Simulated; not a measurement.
A run. Input:

Input:
```yaml
crystal:
  lattice:
    - [0.0, 3.01111, 3.01111]
    - [3.01111, 0.0, 3.01111]
    - [3.01111, 3.01111, 0.0]
  atoms:
    - { symbol: Li, position: [0.0, 0.0, 0.0] }
    - { symbol: Zn, position: [0.25, 0.25, 0.25] }
    - { symbol: Zn, position: [0.75, 0.75, 0.75] }
    - { symbol: Zn, position: [0.5, 0.5, 0.5] }
kpoints:
  mp_grid: { grid: [12, 12, 12] }
hamiltonian:
  xc: r2scan
  pseudopotentials: { kind: paw }
scf:
  occupations: { method: gaussian, width: 0.1 }
relax:
  f_tol: 0.01
  max_steps: 60
  cell: { stress_tol: 0.015 }
output: { eigenvalues: true }
```

Output (shortened):

```
Pseudopotential: Li, paw, valence charge 3
Pseudopotential: Zn, paw, valence charge 12
Functional definition: r2SCAN
Crystal: 4 atoms, lattice volume = 54.602 Å³
Basis set: ecut = 500 eV, 1411 PW (Γ), exchange–correlation on 128×128×128 points (64 copies of the dense FFT grid, shifted against one another)
Bands: 24, of which v1, the nominal top of the filled ones, is band 20 counted from 1 (19 counted from 0)
Symmetry: 48 space group operations
Space group: Fm-3m (ITA 225), of the structure as read, at distance tolerance 3.8e-5 Å
k-points: 72 of 1728
SCF iter   1: F=—  HF=-10182.827991 eV  |F-HF|=—  |Δ(HF+E_count)|=         —  Δρ=2.24e-2  dr2=1.46e-1  dr2_τ=4.78e-3  ethr=1.77e-3  ⟨swp⟩=5.3  Hψ=8107  notcnv=0
preconditioner: auto → Kerker (q_TF=auto, 2.579 Å⁻¹)
SCF iter   2: F=—  HF=-10182.814926 eV  |F-HF|=—  |Δ(HF+E_count)|=   1.31e-2  Δρ=1.76e-3  dr2=2.06e-3  dr2_τ=6.50e-4  ethr=3.74e-4  ⟨swp⟩=2.0  Hψ=3926  notcnv=0  defer=30
SCF iter   3: F=—  HF=-10182.808811 eV  |F-HF|=—  |Δ(HF+E_count)|=   6.11e-3  Δρ=4.05e-3  dr2=7.22e-3  dr2_τ=1.25e-5  ethr=5.29e-6  ⟨swp⟩=2.1  Hψ=3294  notcnv=0  defer=30
SCF iter   4: F=—  HF=-10182.806617 eV  |F-HF|=—  |Δ(HF+E_count)|=   2.19e-3  Δρ=9.94e-4  dr2=8.19e-4  dr2_τ=3.87e-6  ethr=5.29e-6  ⟨swp⟩=2.0  Hψ=3017  notcnv=0  defer=30
SCF iter   5: F=—  HF=-10182.806753 eV  |F-HF|=—  |Δ(HF+E_count)|=   1.36e-4  Δρ=1.02e-3  dr2=4.48e-4  dr2_τ=2.61e-6  ethr=2.10e-6  ⟨swp⟩=2.0  Hψ=3039  notcnv=0  defer=30
SCF iter   6: F=—  HF=-10182.806564 eV  |F-HF|=—  |Δ(HF+E_count)|=   1.90e-4  Δρ=2.34e-4  dr2=6.06e-5  dr2_τ=1.70e-7  ethr=1.15e-6  ⟨swp⟩=2.0  Hψ=2999  notcnv=0  defer=30
SCF iter   7: F=—  HF=-10182.806573 eV  |F-HF|=—  |Δ(HF+E_count)|=   9.41e-6  Δρ=9.20e-5  dr2=4.64e-6  dr2_τ=5.20e-8  ethr=1.55e-7  ⟨swp⟩=2.0  Hψ=2778  notcnv=0  defer=30
SCF iter   8: F=-10182.806576 eV  HF=-10182.806576 eV  |F-HF|=1.87e-8  |Δ(HF+E_count)|=   2.74e-6  Δρ=1.15e-5  dr2=6.13e-8  dr2_τ=3.08e-10  ethr=2.56e-10  ⟨swp⟩=5.8  Hψ=9538  notcnv=0
SCF 1 converged in 8 iterations: F = -10182.806576 eV  dr2 = 6.13e-8
relax step   1: F+E_penalty+E_count = -10182.80657574 eV  Δ(F+E_penalty+E_count) = +0.000e0 eV  max|allowed force component| = 2.313e-17 eV/Å  Δτ_max = 0.0000 Å  P = +0.063 GPa  Ω = 54.602 Å³  (8 SCF iters, dr2 threshold 1.00e-7 eV, accepted)
Crystal: 4 atoms, lattice volume = 54.634 Å³
iter 1 solved again at ethr=5.32e-9 eV; its pass at ethr=3.10e-3 eV (dr2=2.07e-6 eV) is discarded
SCF iter   1: F=—  HF=-10182.806571 eV  |F-HF|=—  |Δ(HF+E_count)|=         —  Δρ=6.37e-5  dr2=1.43e-6  dr2_τ=1.66e-6  ethr=5.32e-9  ⟨swp⟩=2.1  Hψ=8540  notcnv=0
preconditioner: auto → Kerker (q_TF=auto, 2.579 Å⁻¹)
SCF iter   2: F=—  HF=-10182.806578 eV  |F-HF|=—  |Δ(HF+E_count)|=   6.80e-6  Δρ=1.33e-5  dr2=9.02e-8  dr2_τ=4.01e-9  ethr=3.66e-9  ⟨swp⟩=2.0  Hψ=3123  notcnv=0
SCF iter   3: F=—  HF=-10182.806577 eV  |F-HF|=—  |Δ(HF+E_count)|=   6.06e-8  Δρ=1.34e-5  dr2=1.08e-7  dr2_τ=2.93e-10  ethr=2.53e-11  ⟨swp⟩=5.1  Hψ=7504  notcnv=0
SCF iter   4: F=—  HF=-10182.806577 eV  |F-HF|=—  |Δ(HF+E_count)|=   1.32e-8  Δρ=4.55e-6  dr2=1.37e-8  dr2_τ=1.81e-10  ethr=2.31e-10  ⟨swp⟩=2.1  Hψ=2965  notcnv=0
SCF iter   5: F=-10182.806577 eV  HF=-10182.806577 eV  |F-HF|=4.71e-9  |Δ(HF+E_count)|=   5.55e-9  Δρ=3.71e-6  dr2=3.60e-9  dr2_τ=2.06e-11  ethr=2.53e-11  ⟨swp⟩=4.6  Hψ=6618  notcnv=0
SCF 2 converged in 5 iterations: F = -10182.806577 eV  dr2 = 3.60e-9
relax step   2: F+E_penalty+E_count = -10182.80657747 eV  Δ(F+E_penalty+E_count) = -1.730e-6 eV  max|allowed force component| = 6.939e-17 eV/Å  Δτ_max = 0.0000 Å  P = +0.022 GPa  Ω = 54.634 Å³  energy of the carried Pulay correction = -6.819e-6 eV  (5 SCF …
Crystal: 4 atoms, lattice volume = 54.652 Å³
iter 1 solved again at ethr=1.81e-9 eV; its pass at ethr=3.10e-3 eV (dr2=7.05e-7 eV) is discarded
SCF iter   1: F=—  HF=-10182.806573 eV  |F-HF|=—  |Δ(HF+E_count)|=         —  Δρ=3.52e-5  dr2=5.07e-7  dr2_τ=4.73e-7  ethr=1.81e-9  ⟨swp⟩=2.1  Hψ=8519  notcnv=0
preconditioner: auto → Kerker (q_TF=auto, 2.579 Å⁻¹)
SCF iter   2: F=—  HF=-10182.806575 eV  |F-HF|=—  |Δ(HF+E_count)|=   1.90e-6  Δρ=8.56e-6  dr2=4.82e-8  dr2_τ=1.35e-9  ethr=1.30e-9  ⟨swp⟩=2.0  Hψ=3050  notcnv=0
SCF iter   3: F=—  HF=-10182.806575 eV  |F-HF|=—  |Δ(HF+E_count)|=   2.42e-8  Δρ=7.97e-6  dr2=5.00e-8  dr2_τ=1.03e-10  ethr=1.23e-10  ⟨swp⟩=2.0  Hψ=2844  notcnv=0
SCF iter   4: F=—  HF=-10182.806575 eV  |F-HF|=—  |Δ(HF+E_count)|=   1.00e-8  Δρ=3.25e-6  dr2=6.12e-9  dr2_τ=6.57e-11  ethr=1.23e-10  ⟨swp⟩=3.0  Hψ=3369  notcnv=0
SCF iter   5: F=—  HF=-10182.806575 eV  |F-HF|=—  |Δ(HF+E_count)|=   2.63e-9  Δρ=2.69e-6  dr2=2.30e-9  dr2_τ=1.80e-11  ethr=1.57e-11  ⟨swp⟩=2.0  Hψ=3019  notcnv=0
SCF iter   6: F=-10182.806575 eV  HF=-10182.806575 eV  |F-HF|=5.46e-11  |Δ(HF+E_count)|=  6.84e-10  Δρ=1.00e-6  dr2=5.82e-10  dr2_τ=9.42e-12  ethr=3.10e-12  ⟨swp⟩=4.9  Hψ=6891  notcnv=0
SCF 3 converged in 6 iterations: F = -10182.806575 eV  dr2 = 5.82e-10
relax step   3: F+E_penalty+E_count = -10182.80657499 eV  Δ(F+E_penalty+E_count) = +2.482e-6 eV  max|allowed force component| = 5.551e-17 eV/Å  Δτ_max = 0.0000 Å  P =  0.000 GPa  Ω = 54.652 Å³  energy of the carried Pulay correction = -1.048e-5 eV  (6 SCF …
Crystal: 4 atoms, lattice volume = 54.652 Å³
iter 1 solved again at ethr=7.79e-9 eV; its pass at ethr=3.10e-3 eV (dr2=3.04e-6 eV) is discarded
SCF iter   1: F=—  HF=-10182.806586 eV  |F-HF|=—  |Δ(HF+E_count)|=         —  Δρ=9.69e-7  dr2=4.69e-10  dr2_τ=1.75e-10  ethr=7.79e-9  ⟨swp⟩=3.1  Hψ=13698  notcnv=0
preconditioner: auto → Kerker (q_TF=auto, 2.579 Å⁻¹)
SCF iter   2: F=—  HF=-10182.806586 eV  |F-HF|=—  |Δ(HF+E_count)|=   2.21e-9  Δρ=1.30e-6  dr2=7.70e-10  dr2_τ=1.22e-11  ethr=1.20e-12  ⟨swp⟩=2.5  Hψ=3404  notcnv=0
SCF iter   3: F=—  HF=-10182.806586 eV  |F-HF|=—  |Δ(HF+E_count)|=  9.64e-11  Δρ=4.79e-7  dr2=2.25e-10  dr2_τ=2.27e-12  ethr=1.20e-12  ⟨swp⟩=2.0  Hψ=2851  notcnv=0
SCF iter   4: F=—  HF=-10182.806586 eV  |F-HF|=—  |Δ(HF+E_count)|=  2.00e-11  Δρ=2.12e-7  dr2=4.64e-11  dr2_τ=1.99e-13  ethr=1.00e-12  ⟨swp⟩=2.1  Hψ=3054  notcnv=0
SCF iter   5: F=—  HF=-10182.806586 eV  |F-HF|=—  |Δ(HF+E_count)|=  1.82e-11  Δρ=2.26e-7  dr2=2.17e-11  dr2_τ=1.85e-13  ethr=1.00e-12  ⟨swp⟩=1.9  Hψ=2643  notcnv=0
SCF iter   6: F=-10182.806586 eV  HF=-10182.806586 eV  |F-HF|=3.64e-12  |Δ(HF+E_count)|=  7.28e-12  Δρ=7.66e-8  dr2=3.51e-12  dr2_τ=4.02e-14  ethr=1.00e-12  ⟨swp⟩=4.9  Hψ=8687  notcnv=0
SCF 4 converged in 6 iterations: F = -10182.806586 eV  dr2 = 3.51e-12
relax step   4: F+E_penalty+E_count = -10182.80658635 eV  Δ(F+E_penalty+E_count) = -1.136e-5 eV  max|allowed force component| = 4.163e-17 eV/Å  Δτ_max = 0.0000 Å  P = +0.000 GPa  Ω = 54.652 Å³  stress off target by 2.41e-4 GPa  SCF on the basis re-selected at …
basis re-selected at this cell: Δ(F+E_penalty+E_count) = -1.136e-5 eV, ΔP = +0.000 GPa vs the last step
the relaxation is at rest under the 48 symmetry operations that the run kept from its start: a minimum is not shown …
SCF converged after 6 iterations
Free energy (F): -10182.806586 eV
Harris-Foulkes:  -10182.806586 eV  (|F-HF|=3.64e-12)
Internal energy: -10182.800717 eV  (E = F + TS)
E sigma→0 (E₀):  -10182.803652 eV
Entropy (-TS):   -0.005869 eV (-1.467 meV/atom)
Fermi energy:    9.845939 eV
--- Per-component energies (eV) ---
  E_band       = 25.754169
  E_kinetic    = 415.218594
  E_local      = -4966.581941  (includes V_loc(G=0)·N_el)
  E_nonlocal   = 1804.889555
  E_hartree    = 2082.766768
  E_xc         = -385.508295
  E_vxc        = -181.570728  (∫ρ·V_xc dr)
  E_paw        = -5557.503144  (= ΣΔE_a)
  E_vpaw       = -1222.636255  (= ΣTr[D̂ρ^β])
  E_aug_tail   = -0.000264  (compensation charges beyond the density's cutoff)
  E_vtau       = 10.901615  (kinetic-family band-sum trace: ∫τ·v_τ [+ j·A + Jᵃ·Aᵃ] dr)
  E_ewald      = -3575.534134
  E_core_change = -0.547856  (= ΣΔE_core)
  E_smearing   = -0.005869  (= −TS)
  E_closure    = 0.000000  (closes the sum)
  Σ components = -10182.806586   (vs F -10182.806586, Δ=0.00e0)
  [band-id]    e_kinetic+e_local+e_nonlocal+2·e_hartree+e_vxc+e_vpaw+e_augmentation_tail+e_vtau = 25.754112   (vs E_band 25.754169, Δ=-5.71e-5)
--- Forces (eV/Å), atoms counted from 1 ---
  atom   1  Li     0.00000000     0.00000000     0.00000000
  atom   2  Zn     0.00000000     0.00000000     0.00000000
  atom   3  Zn     0.00000000     0.00000000     0.00000000
  atom   4  Zn     0.00000000     0.00000000     0.00000000
  max |Σ_I F_I| component: 1.85e-17 eV/Å
--- Stress (GPa, compression-positive) ---
        0.000241       0.000000       0.000000
        0.000000       0.000241       0.000000
        0.000000       0.000000       0.000241
  P = ⅓ Tr σ = 0.0002 GPa (0.002 kbar)
--- Band table (eV; the first three rows and the last of 72) ---
  k-point 0: bands = ["-37.8718", "-0.3480", "1.4150", "1.4150", "1.7135", "1.7135", "1.7135", "1.7522", "1.7522", "1.7522", "2.4571", "2.4571", "2.5015", "2.5015", "2.5016", "2.5016", "2.5016", "12.5136", "12.5136", "12.5136", "13.4155", "13.4155", "13.4155", "13.4965"]
  k-point 1: bands = ["-37.8718", "-0.2645", "1.4269", "1.4269", "1.6585", "1.6945", "1.6945", "1.7794", "1.7794", "1.8277", "2.4500", "2.4500", "2.4602", "2.4602", "2.4740", "2.5346", "2.5346", "10.9781", "12.1490", "12.1490", "13.3912", "13.9133", "13.9133", "14.7417"]
  k-point 2: bands = ["-37.8717", "-0.0190", "1.4619", "1.4619", "1.6126", "1.6683", "1.6683", "1.8281", "1.8281", "1.9374", "2.3931", "2.3931", "2.3974", "2.4496", "2.4496", "2.5572", "2.5572", "9.1563", "11.6808", "11.6808", "13.1962", "14.2932", "14.2932", "14.9725"]
  k-point 71: bands = ["-37.8712", "1.4214", "1.4214", "1.5794", "1.6196", "1.6527", "1.9774", "1.9774", "2.1039", "2.1236", "2.1236", "2.2324", "2.3284", "2.5098", "2.5098", "2.6869", "4.8729", "5.1570", "5.1570", "7.0677", "14.1338", "14.1338", "14.8177", "16.5724"]
--- Relaxed structure (3 steps of the walk, 3 accepted, 1 SCFs on fresh bases) ---
  F+E_penalty+E_count = -10182.80658635 eV   max|allowed force component| = 4.163e-17 eV/Å   (the final SCF, on the basis selected at the relaxed cell)
  cell:  # Å, volume = 54.6516 Å³
    - [0.0, 3.012018157129505, 3.012018157129505]
    - [3.012018157129505, 0.0, 3.012018157129505]
    - [3.012018157129505, 3.012018157129505, 0.0]
  atoms:
    - { symbol: Li, position: [0.0, 0.0, 0.0] }
    - { symbol: Zn, position: [0.25, 0.25, 0.25] }
    - { symbol: Zn, position: [0.75, 0.75, 0.75] }
    - { symbol: Zn, position: [0.5, 0.5, 0.5] }
```

Cost: around 50 core-seconds (rough) on shared cores.

The workflow started from a Materials Project entry (that database holds measured and hypothetical structures alike); the Crystallography Open Database copy checked does not list it. With Li and Zn taken as one species the cell has the higher symmetry Im-3m, so it may be an ordered model of a mixed-site phase. Its standing as an ambient phase is unchecked. The cell was relaxed with r²SCAN under the symmetry of its start; its stability against distortions is not shown here.

Potentials: the later of the program's two PAW sets.

The program is a plane-wave DFT code.
